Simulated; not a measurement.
**Hf₃Si₂N and its competing phases**

The calculation used an electronic-structure code, DFT PBE, scalar-relativistic, plane waves, PAW. All cells share a 420 eV cutoff and Γ-centred k meshes spaced at most about 0.3 Å⁻¹ (about 0.25 or finer for metals, 2π included). No spin polarisation.

The zero of energy is the elements' standard structures at the same level (N₂ as a molecule); no fitted shifts are applied.

Temperature and zero-point effects are left out. These runs have no spin–orbit coupling, which can matter for Hf.

The competitors are the elements and 14 reference phases of this chemical system (from databases or known types, among them Hf2N, Hf2Si, Hf3N2, Hf3N4, Hf3Si2, Hf4N3, Hf5Si3, Hf5Si3N), relaxed at the same level; other known phases may be missing.

The candidate was reached from: random cell.

```cif
data_structure
_symmetry_space_group_name_H-M 'P6/mmm'
_symmetry_Int_Tables_number 191
_cell_length_a 4.6083
_cell_length_b 4.6083
_cell_length_c 8.4582
_cell_angle_alpha 90.000
_cell_angle_beta 90.000
_cell_angle_gamma 120.000
_cell_volume 155.56
loop_
_atom_site_label
_atom_site_type_symbol
_atom_site_symmetry_multiplicity
_atom_site_Wyckoff_symbol
_atom_site_fract_x
_atom_site_fract_y
_atom_site_fract_z
_atom_site_occupancy
Hf1 Hf 2 d 0.33333 0.66667 0.50000 1
Hf2 Hf 1 a 0.00000 0.00000 0.00000 1
Si1 Si 2 e 0.00000 0.00000 0.70198 1
N1 N 1 b 0.00000 0.00000 0.50000 1
```

The lowest competing mixture at this composition:

```tsv
phase	space group	source	share of atoms	ΔE_f (eV/atom)
HfN	Fm-3m (No. 225)	textbook type	0.3333	-1.657
HfSi	Pnma (No. 62)	Materials Project	0.6667	-0.813
```

Question: What are the hull's energy here, the candidate's formation energy and its margin?

Answer: The hull lies at -1.094 eV/atom, the weighted sum of the last column. The candidate has 1.283 eV/atom, which is 2.38 eV/atom above it. The candidate matches no cell in the subsets of the Crystallography Open Database and the Materials Project at hand. The margin is far too high for a likely synthesis.
